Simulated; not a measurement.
A starting guess for Eu:

```yaml
crystal:
  lattice:
    - [0.00000, 3.74430, 3.74430]
    - [3.74430, 0.00000, 3.74430]
    - [3.74430, 3.74430, 0.00000]
  atoms:
    - { symbol: Eu, position: [0.25000, 0.25000, 0.25000], spin: 7.0 }
    - { symbol: Eu, position: [0.00000, 0.00000, 0.00000], spin: 7.0 }
```

### Question
What pressure does the unnamed program at the PBE level (PAW) find here?

### Answer
0.6 GPa.

### Question
Cell and atoms are relaxed under the start's symmetry. What changes?

### Answer
The volume grows by 35.6 % and the energy changes by -45 meV/atom; space group Fd-3m. Structure at the end of this first relaxation, on a coarse k-mesh:
```yaml
crystal:
  lattice:
    - [0.00000, 4.14400, 4.14400]
    - [4.14400, 0.00000, 4.14400]
    - [4.14400, 4.14400, 0.00000]
  atoms:
    - { symbol: Eu, position: [0.25000, 0.25000, 0.25000] }
    - { symbol: Eu, position: [0.00000, 0.00000, 0.00000] }
```

The cell is a constructed one: a structure type filled with these elements; neither database checked (COD, Materials Project) lists it. It is not the phase usual at ambient conditions (space group No. 229). The PBE relaxation kept the symmetry of its start; whether a distortion lowers the energy is not shown. The runs shown start from the moments given; the last run of the workflow is ferromagnetic, chosen from 4 collinear starts compared on coarse meshes (ties went to the first, and starts can fall back to one state), not a proven ground state. Caveat: open 4f shells can settle in a state that is not the lowest. No Hubbard U is applied. Spin–orbit coupling is left out wherever it is not named.

Potentials: the later of the program's two PAW sets.
